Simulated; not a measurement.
An input:

Input:
```yaml
crystal:
  lattice:
    - [0.0, 2.91591, 2.91591]
    - [2.91591, 0.0, 2.91591]
    - [2.91591, 2.91591, 0.0]
  atoms:
    - { symbol: P, position: [0.75, 0.75, 0.75] }
    - { symbol: In, position: [0.0, 0.0, 0.0] }
kpoints:
  mp_grid: { grid: [7, 7, 7] }
basis: { xc_grid: 2 }
hamiltonian:
  xc: pbe
  pseudopotentials: { kind: paw }
scf:
  occupations: { method: gaussian, width: 0.05 }
relax:
  f_tol: 0.02
  max_steps: 150
  cell: {}
output: { eigenvalues: true }
```

### Question
How many symmetry operations and irreducible k-points will the run report?

### Answer
24 operations, 20 of 343 k-points.

### Question
With a cutoff of 420 eV, how many plane waves are there at Γ in the starting cell, before it relaxes?

### Answer
941. The relaxed cell is larger and has 1037 at the same cutoff.

It took very roughly 11 core-seconds on shared server cores.

Space group F-43m (zinc blende). The cell was relaxed with PBE under the symmetry of its start.

Potentials: the later of the program's two PAW sets.

The program is a plane-wave DFT code.
